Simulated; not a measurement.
Clean, relaxed (001) surface of Ru, space group P6_3/mmc (No. 194) (top face towards +c; atoms held fixed, by place in the list: 1):

```
CELL_PARAMETERS angstrom
2.68952 0.00000 0.00000
-1.34476 2.32920 0.00000
0.00000 0.00000 21.25192
ATOMIC_POSITIONS crystal
Ru 0.33333 0.66667 0.39996
Ru 0.66667 0.33333 0.49648
Ru 0.33333 0.66667 0.59300
```

These are results of DFT PBEsol, scalar-relativistic, plane waves, PAW, not measurements. Cutoff 420 eV; k points 12×12×1 on the computed 3-atom cell (Γ-centred); Gaussian smearing, width 0.10 eV; no spin polarisation. A dipole correction removes the field between periodic images along c.

F (atom) is put at the top (Ru) at (0.33, 0.67) site, one adsorbate per 6.3 Å², and relaxed. The adsorption energy is E(slab + adsorbate) − E(slab) − E(free adsorbate, spin-polarised where open-shell). Heights count from the highest slab atom after relaxation. Bonded neighbours lie within 1.25 times the sum of covalent radii (1.35 for H) and, on that scale, within 12 % of the closest. With the adsorbate the cell is lengthened along c to keep the vacuum.

Q: How strongly does it bind, and where does its anchoring atom end?

A: -3.99 eV; at (0.33, 0.67), 1 bonded neighbour (Ru).

Q: How high does its anchoring atom sit over the highest slab atom, and what is the shortest contact with the surface?

A: 1.84 Å; F–Ru 1.84 Å.

Q: The clean face has a work function of 5.09 eV. How does the adsorbate change it?

A: By +3.60 eV.

Each end is the local minimum or symmetric point that its start leads to. The slab is only 4.3 Å thick, so the energies aren't converged with thickness.

For at least one of the starts the bottom face's work function also shifts by over 0.1 eV: the slab is too thin to screen the adsorbate, so the work functions aren't converged with thickness.

Spin polarisation was left out, and a magnetic state may lie lower.

Wall-clock times, where recorded: PBEsol cell relaxation (2 atoms), 26 s on 2 threads; PBEsol relaxation (4 runs, 3 to 4 atoms), 41 to 89 s each on one thread; PBEsol single point, 2.4 min on 4 threads. They ran on various AMD EPYC and Arm Neoverse processors (where recorded). Each time covers all that its run computed. Some hosts were shared with other jobs. The program was a development build.
